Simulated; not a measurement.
A starting guess for IrC:

```xyz
2
Lattice="0.0000 2.1898 2.1898 2.1898 0.0000 2.1898 2.1898 2.1898 0.0000" Properties=species:S:1:pos:R:3 pbc="T T T"
Ir     0.0000     0.0000     0.0000
C      2.1898     2.1898     2.1898
```

What pressure does PBE in a plane-wave PAW code find here?

3.2 GPa.

Cell and atoms are relaxed under the start's symmetry. What changes?

The volume grows by 1.0 % and the energy changes by -1 meV/atom; space group Fm-3m. Structure at the end of this first relaxation, on a coarse k-mesh:
```xyz
2
Lattice="0.0000 2.1970 2.1970 2.1970 0.0000 2.1970 2.1970 2.1970 0.0000" Properties=species:S:1:pos:R:3 pbc="T T T"
Ir     0.0000     0.0000     0.0000
C      2.1970     2.1970     2.1970
```

The start of the workflow was typed in or built on a structure type; neither database checked (COD, Materials Project) lists it. Its standing as an ambient phase is unchecked. The cell was relaxed with PBE under the symmetry of its start; whether a distortion lowers the energy is not shown. The run is not spin-polarised. Its formation energy is positive at this level, so the cell may be metastable or incomplete. Spin–orbit coupling is left out wherever it is not named.

Potentials: the earlier of the program's two PAW sets.
